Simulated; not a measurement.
MgSe:
```yaml
crystal:
  lattice:
    - [0.00000, 2.72492, 2.72492]
    - [2.72492, 0.00000, 2.72492]
    - [2.72492, 2.72492, 0.00000]
  atoms:
    - { symbol: Mg, position: [0.50000, 0.50000, 0.50000] }
    - { symbol: Se, position: [0.00000, 0.00000, 0.00000] }
```

Cartesian axes are those of the cell as given.

Give the high-frequency dielectric tensor and the Born effective charge tensors of the independent atoms from DFPT, plane-wave PAW PBEsol.


ε∞:
```
6.69  0.00  0.00
0.00  6.69  0.00
0.00  0.00  6.69
```
Z* of atom 1 (Mg), rows: field, columns: displacement, in e:
```
2.43  0.00  0.00
0.00  2.43  0.00
0.00  0.00  2.43
```
Z* of atom 2 (Se), rows: field, columns: displacement, in e:
```
-2.43   0.00   0.00
 0.00  -2.43   0.00
 0.00   0.00  -2.43
```

Space group Fm-3m (rock salt). The cell was relaxed with PBEsol under the symmetry of its start. Scalar-relativistic: spin–orbit coupling is off unless named, which matters more the heavier the elements.

Potentials: the later of the program's two PAW sets.
